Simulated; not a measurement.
Nb (bcc, W type), conventional cell a = b = c = 3.2722 Å, α = β = γ = 90.00°. The calculation uses the primitive cell of 1 atom, to which meshes and values per cell refer.

The volume is varied about the relaxed value V₀ at fixed cell shape. Symmetry pins the atoms to their sites.

Computed with PBEsol (plane waves to 420 eV, PAW, scalar-relativistic). k mesh 19×19×19 (Γ-centred), Fermi-Dirac smearing 0.05 eV. E stands for the smeared free energy. Nb is run without spin polarisation. Nb was relaxed with its symmetry unable to fall. The relaxation of Nb began in P-1 and ended in this group. The zero of ΔE is the relaxed starting cell. The last digit holds for this mesh only.

```tsv
V (Å³/atom)	ΔE (meV/atom)
16.468	39.8
16.643	27.2
16.818	17.1
16.993	9.5
17.168	4.1
17.344	1.0
17.519	0.0
17.694	1.0
17.869	3.9
18.044	8.6
18.220	15.1
18.395	23.2
18.570	32.9
```

What is the fitted pressure derivative B₀′?

3.8.

What bulk modulus B₀ follows from a third-order Birch-Murnaghan fit?

183 GPa.

(Under strain, the slope of the energy per volume gives the stress and its curvature an elastic modulus.)
